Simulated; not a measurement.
CoPtO$_{2}$:
Space group R-3m, hexagonal axes (No. 166); a = b = 2.8089 Å, c = 17.7125 Å, α = β = 90.00°, γ = 120.00°

```tsv
atom	site	symmetry	x	y	z
Co	3b	-3m	0.0000	0.0000	0.5000
Pt	3a	-3m	0.0000	0.0000	0.0000
O	6c	3m	0.0000	0.0000	0.1122
```
(The calculation used a cell of 4 atoms; values per cell refer to that cell.)

Relaxed with PBEsol.

Task: Decompose the optical modes at the zone centre into irreducible representations, and say which are infrared and Raman allowed.

Result: Point group -3m: Γ_opt = A1g + 2A2u + Eg + 2Eu. Infrared: A2u, Eu. Raman: A1g, Eg.

Task: Assign frequencies (DFPT, the unnamed program at the PBEsol level (PAW)).

Result: Eu 161, A2u 296, Eg 500, Eu 675, A2u 697, A1g 706 cm⁻¹.

The PBEsol relaxation kept the symmetry of its start; of distortions, only those at the zone centre were tested. The run is not spin-polarised. No Hubbard U is applied. Without spin polarisation and U, an open-shell compound can come out a false metal. As this level gives no gap, phonon frequencies hold no LO–TO term and depend on the k-mesh and smearing (Fermi–Dirac, 0.1 eV here). Spin–orbit coupling is left out wherever it is not named.

Potentials: the later of the program's two PAW sets.
